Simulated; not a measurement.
MoP4Si2:
```yaml
crystal:
  lattice:
    - [3.45211, 0.00000, 0.00000]
    - [-1.72606, 2.98962, 0.00000]
    - [0.00000, 0.00000, 45.00000]
  atoms:
    - { symbol: P, position: [0.33333, 0.66667, 0.39682] }
    - { symbol: Si, position: [0.66667, 0.33333, 0.41916] }
    - { symbol: P, position: [0.66667, 0.33333, 0.46856] }
    - { symbol: Mo, position: [0.00000, 0.00000, 0.50000] }
    - { symbol: P, position: [0.66667, 0.33333, 0.53144] }
    - { symbol: Si, position: [0.66667, 0.33333, 0.58084] }
    - { symbol: P, position: [0.33333, 0.66667, 0.60318] }
```
Free-standing layer in the xy plane with vacuum along z and no interaction between images.

Relaxed with r²SCAN+D4. Special points in fractions of this cell's reciprocal vectors: Γ (0.000, 0.000, 0.000); M (0.500, 0.000, 0.000); K (0.333, 0.333, 0.000).

Problem. List the band energies nearest the valence-band maximum at these points for r²SCAN+D4 with spin–orbit coupling in a plane-wave PAW code.

Solution. In eV from the valence-band maximum; about four levels below and three above (degenerate sets whole), none deeper than 8.9 eV; points with the same levels are listed once.

```csv
k,below,above
Γ,-1.19 -1.19 -0.36 -0.36,2.64 2.64 2.69 2.69
M,-1.11 -1.11 -1.00 -1.00,1.47 1.47 1.56 1.56 1.57 1.57
K,-1.93 -1.92 -0.14 0.00,0.68 0.68 1.64
```

Space group P-6m2 (MA2Z4 (prismatic core, outer Z over the empty site)-type). The layer was typed in or built on a layer type; whether it exists free-standing was not checked. The cell was relaxed with r²SCAN+D4 under the symmetry of its start; its stability against distortions is not shown here. The run is not spin-polarised.

Potentials: the later of the program's two PAW sets.
